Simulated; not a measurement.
A starting guess for NiTe2:

```yaml
crystal:
  lattice:
    - [3.86100, 0.00000, 0.00000]
    - [-1.93050, 3.34372, 0.00000]
    - [0.00000, 0.00000, 5.29700]
  atoms:
    - { symbol: Ni, position: [0.00000, 0.00000, 0.00000] }
    - { symbol: Te, position: [0.33333, 0.66667, 0.25000] }
    - { symbol: Te, position: [0.66667, 0.33333, 0.75000] }
```

Spin-polarised; directions of the starting spins, atom by atom: ↑ 0 0.

Problem. What pressure and largest force component does the unnamed program at the r²SCAN+D4 level (PAW) find here?

Solution. -1.2 GPa and 0.27 eV/Å.

Problem. Cell and atoms are relaxed under the start's symmetry. What changes?

Solution. The volume shrinks by 0.3 % and the energy changes by -3 meV/atom; space group P-3m1. Structure at the end of this first relaxation, on a coarse k-mesh:
```yaml
crystal:
  lattice:
    - [3.85398, 0.00000, 0.00000]
    - [-1.92699, 3.33765, 0.00000]
    - [0.00000, 0.00000, 5.30228]
  atoms:
    - { symbol: Ni, position: [0.00000, 0.00000, 0.00000] }
    - { symbol: Te, position: [0.33333, 0.66667, 0.24458] }
    - { symbol: Te, position: [0.66667, 0.33333, 0.75542] }
```

The workflow started from an entry of the Crystallography Open Database (COD). Whether it is the stable phase at ambient conditions was not checked. The cell was relaxed with r²SCAN+D4 under the symmetry of its start; its stability against distortions is not shown here. The workflow began spin-polarised and lost its moments. The cell computed holds one magnetic atom, so no antiferromagnetic order was within reach. Spin–orbit coupling is left out wherever it is not named.

Potentials: the later of the program's two PAW sets.
